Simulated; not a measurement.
A run. Input:

Input:
```yaml
crystal:
  lattice:
    - [2.8478851567, 0.0, 0.0]
    - [-1.4239425783, 2.4663408927, 0.0]
    - [0.0, 0.0, 37.0]
  periodic: [true, true, false]
  atoms:
    - { symbol: O, position: [0.0, 0.0, 0.4289722087] }
    - { symbol: W, position: [0.6666666667, 0.3333333333, 0.4613029006] }
    - { symbol: N, position: [0.0, 0.0, 0.5] }
    - { symbol: W, position: [0.3333333333, 0.6666666667, 0.5386970994] }
    - { symbol: O, position: [0.0, 0.0, 0.5710277913] }
kpoints:
  mp_grid: { grid: [24, 24, 1] }
hamiltonian:
  xc: r2scan
  dispersion: d4
  pseudopotentials: { kind: paw }
scf:
  occupations: { method: gaussian, width: 0.05 }
checkpoint: { read: metal.run }
output: { write_density: true, elf: true, volumetric_format: npy }
```

Output (shortened):

```
Pseudopotential: O, paw, valence charge 6
Pseudopotential: W, paw, valence charge 14
Pseudopotential: N, paw, valence charge 5
Functional definition: r2SCAN
Crystal: 5 atoms, lattice volume = 259.883 Å³
Basis set: ecut = 500 eV, 6567 PW (Γ), exchange–correlation on 96×96×1080 points (64 copies of the dense FFT grid, shifted against one another)
Bands: 33, of which v1, the nominal top of the filled ones, is band 23 counted from 1 (22 counted from 0)
Symmetry: 12 space group operations
Space group: P-3m1 (ITA 164), of the structure as read, at distance tolerance 6.4e-5 Å
k-points: 61 of 576
Stability of the state it starts from, as read at its close in the unpolarized treatment …
iter 1 solved again at ethr=5.19e-7 eV; its pass at ethr=3.10e-3 eV (dr2=2.34e-4 eV) is discarded
SCF iter   1: F=—  HF=-22317.725599 eV  |F-HF|=—  |Δ(HF+E_count)|=         —  Δρ=1.43e-6  dr2=5.08e-9  dr2_τ=1.08e-9  ethr=5.19e-7  ⟨swp⟩=7.2  Hψ=28431  notcnv=0  defer=3
preconditioner: auto → LDOS
SCF iter   2: F=—  HF=-22317.725665 eV  |F-HF|=—  |Δ(HF+E_count)|=   6.59e-5  Δρ=2.17e-6  dr2=1.36e-8  dr2_τ=1.86e-9  ethr=1.13e-11  ⟨swp⟩=21.5  Hψ=16585  notcnv=0
SCF iter   3: F=-22317.725665 eV  HF=-22317.725665 eV  |F-HF|=1.64e-10  |Δ(HF+E_count)|=   2.23e-9  Δρ=8.33e-7  dr2=1.78e-9  dr2_τ=4.26e-10  ethr=1.13e-11  ⟨swp⟩=5.0  Hψ=7230  notcnv=0
SCF 1 converged in 3 iterations: F = -22317.725665 eV  dr2 = 1.78e-9
SCF converged after 3 iterations
Stability not checked: this state was not tested for a lower state beside it, because too few of the mixer's solves of this state at the end of the SCF gave a …
Free energy (F): -22317.725665 eV
Harris-Foulkes:  -22317.725665 eV  (|F-HF|=1.64e-10)
Internal energy: -22317.723107 eV  (E = F + TS)
E sigma→0 (E₀):  -22317.724386 eV
Entropy (-TS):   -0.002558 eV (-0.512 meV/atom)
Fermi energy:    -5.139685 eV
--- Per-component energies (eV) ---
  E_band       = -1327.358530
  E_kinetic    = 1392.250496
  E_local      = -188520.671360  (includes V_loc(G=0)·N_el)
  E_nonlocal   = 141.057368
  E_hartree    = 93395.419072
  E_xc         = -705.457103
  E_vxc        = -816.642192  (∫ρ·V_xc dr)
  E_paw        = -17634.752884  (= ΣΔE_a)
  E_vpaw       = -359.415636  (= ΣTr[D̂ρ^β])
  E_aug_tail   = 0.001943  (compensation charges beyond the density's cutoff)
  E_vtau       = 45.231153  (kinetic-family band-sum trace: ∫τ·v_τ [+ j·A + Jᵃ·Aᵃ] dr)
  E_ewald      = 89616.180271
  E_disp       = -0.481565  (pairwise vdW)
  E_core_change = -1.269344  (= ΣΔE_core)
  E_smearing   = -0.002558  (= −TS)
  E_closure    = 0.000000  (closes the sum)
  Σ components = -22317.725665   (vs F -22317.725665, Δ=0.00e0)
  [band-id]    e_kinetic+e_local+e_nonlocal+2·e_hartree+e_vxc+e_vpaw+e_augmentation_tail+e_vtau = -1327.350085   (vs E_band -1327.358530, Δ=8.45e-3)
--- Band table (eV; the first three rows and the last of 61) ---
  k-point 0: bands = ["-83.5056", "-83.4968", "-47.4662", "-47.2482", "-46.6393", "-46.6393", "-46.6316", "-46.6316", "-28.0787", "-27.7571", "-24.6733", "-16.1125", "-13.7481", "-12.5238", "-12.5238", "-12.2199", "-12.2199", "-11.0975", "-11.0975", …
  k-point 1: bands = ["-83.5042", "-83.4954", "-47.4615", "-47.2456", "-46.6587", "-46.6509", "-46.6439", "-46.6352", "-28.0551", "-27.7441", "-24.6713", "-16.0711", "-13.7101", "-12.6025", "-12.4899", "-12.2907", "-12.2044", "-11.1570", "-11.1448", …
  k-point 2: bands = ["-83.4999", "-83.4914", "-47.4479", "-47.2380", "-46.7156", "-46.7070", "-46.6572", "-46.6462", "-27.9873", "-27.7068", "-24.6641", "-15.9517", "-13.6070", "-12.8147", "-12.4744", "-12.3910", "-12.1621", "-11.3299", "-11.2780", …
  k-point 60: bands = ["-83.4071", "-83.4071", "-47.4667", "-47.4093", "-47.3282", "-47.3282", "-47.0937", "-47.0937", "-27.1120", "-27.0937", "-23.8074", "-15.1843", "-15.1843", "-14.1570", "-13.1733", "-13.1733", "-11.7855", "-11.7855", "-11.7094", …
  the weakly bound empty levels are not read free of the cell's end (no_gap_told)
```

Cost: roughly 80 core-seconds on shared cores.

The layer was typed in or built on a layer type; whether it exists free-standing was not checked. The r²SCAN+D4 relaxation kept the symmetry of its start; its stability against distortions is not shown here. The run is not spin-polarised. No Hubbard U is applied. With an odd number of electrons in the cell and no spin polarisation, the count alone makes it a metal. Scalar-relativistic: spin–orbit coupling is off unless named, which matters more the heavier the elements.

Potentials: the later of the program's two PAW sets.

The program is a plane-wave DFT code.
